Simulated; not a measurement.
## From formation energies to a reaction energy: Zn5O

All numbers below come from DFT PBE, scalar-relativistic, plane waves, PAW. All cells share a 420 eV cutoff and Γ-centred k meshes spaced at most about 0.3 Å⁻¹ (about 0.25 or finer for metals, 2π included). No spin polarisation.

The zero of energy is the elements' standard structures at the same level (O₂ as a molecule); no fitted shifts are applied.

All energies are static (0 K, no zero-point motion).

A trial structure of Zn5O (reached from: random cell; relaxed: space group P6/mmm (No. 191), a = 5.064 Å, c = 6.022 Å) has a formation energy of -0.054 eV/atom. At its composition the lowest mixture among the elements and 3 reference phases computed alike (others may be missing) consists of these:

| phase | source | ΔE_f (eV/atom) |
| --- | --- | --- |
| Zn (solid) | element | -0.004 |
| ZnO (P6_3mc) | COD | -1.424 |

The lowest database cell of Zn (-0.004) lies slightly below the reference, hence the non-zero entry.

Question: Write the balanced decomposition and find its energy per atom, per formula unit and per mole of formula units.

Answer: Balancing Zn and O gives Zn5O → 4 Zn + ZnO. The left side holds 6 atoms, and the products take 4/6 (Zn) and 2/6 (ZnO) of them. The mixture therefore lies at 4/6 × (-0.004) + 2/6 × (-1.424) = -0.477 eV/atom. The reaction energy is -0.477 − (-0.054) = -0.423 eV/atom. Times 6 atoms that is -2.538 eV per Zn5O, and times 96.485 it is -245 kJ per mole of Zn5O. Decomposition is downhill, so the trial structure is unstable against this mixture.
